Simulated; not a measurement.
MgS:
```cif
data_Mg2S2
_chemical_formula_sum 'Mg2 S2'
_space_group_name_H-M_alt 'P63mc'
_space_group_IT_number 186
_space_group_name_Hall 'P 6c -2c'
_cell_length_a 4.02841
_cell_length_b 4.02841
_cell_length_c 6.45586
_cell_angle_alpha 90.000
_cell_angle_beta 90.000
_cell_angle_gamma 120.000
loop_
_atom_site_label
_atom_site_type_symbol
_atom_site_symmetry_multiplicity
_atom_site_Wyckoff_symbol
_atom_site_fract_x
_atom_site_fract_y
_atom_site_fract_z
_atom_site_occupancy
Mg1 Mg 2 b 0.66667 0.33333 0.00293 1
S1 S 2 b 0.33333 0.66667 0.12227 1
```

Relaxed at zero pressure with plane-wave PAW r²SCAN.

**Question.** The volume is lowered by 6 % and shape and atoms relax at that volume. What pressure results, and how do the axes share the change?

**Answer.** 4.2 GPa; a -1.8 %, b -1.8 %, c -2.4 %; the energy rises by 17 meV/atom.

**Question.** The gap sampled on the k-mesh is 4.15 eV before. And after?

**Answer.** 4.46 eV.

**Question.** Give the new structure.

**Answer.** 
Space group P6₃mc (No. 186); a = 3.954 Å, b = 3.954 Å, c = 6.298 Å, α = 90.00°, β = 90.00°, γ = 120.00°

```
atom  site  symmetry       x       y       z
----  ----  --------  ------  ------  ------
Mg      2b       3m.  0.6667  0.3333  0.0038
S       2b       3m.  0.3333  0.6667  0.1214
```

The phase is kept; no other phase was compared at this pressure.

Space group P6_3mc (wurtzite). A made-up cell: these elements were put on the sites of a structure type; the Crystallography Open Database copy checked does not list it. COD files the formula under space group No. 225, so this cell is another polymorph or a model. Its standing as an ambient phase is unchecked. Symmetry was held in the r²SCAN relaxation; its stability against distortions is not shown here.

Potentials: the later of the program's two PAW sets.
